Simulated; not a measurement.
BAs (wurtzite, P6_3mc) at seven volumes, PBEsol (plane waves, PAW), shape and atoms relaxed at each. One row is withheld.

```tsv
V (Å³/atom)	P (GPa)	gap on the k-mesh (eV)
12.311	16.06	0.91
12.716	?	?
13.122	4.56	0.98
13.528	0.00	1.02
13.934	-3.92	1.05
14.340	-7.28	1.08
14.746	-10.15	1.11
```

Question: Fit the shown pressures and predict the withheld one.

Answer: Third-order Birch–Murnaghan: P = (3/2)B₀(x^(7/2) − x^(5/2))[1 + (3/4)(B′ − 4)(x − 1)] with x = (V₀/V)^(2/3). Least squares on the six rows gives V₀ = 13.528 Å³/atom, B₀ = 140.5 GPa, B′ = 4.09. At V = 12.716, x = 1.0421 and P = 9.87 GPa. The run itself gave 9.87 GPa.

Question: Do the same for the gap.

Answer: A parabola in y = ln(V/V₀) gives E_g = 1.02 + (1.1)y + (0)y² eV; at y = -0.0619 that is 0.95 eV. The run gave 0.95 eV.

The first step of the workflow began from a Materials Project structure, measured or hypothetical; the Crystallography Open Database copy checked does not list it. It is not the phase usual at ambient conditions (space group No. 216). The PBEsol relaxation kept the symmetry of its start; its stability against distortions is not shown here. Spin–orbit coupling is left out wherever it is not named.

Potentials: the earlier of the program's two PAW sets. The files were generated under PBE; for other functionals the program regenerates the frozen cores, and for LDA and PBEsol the local potential too.
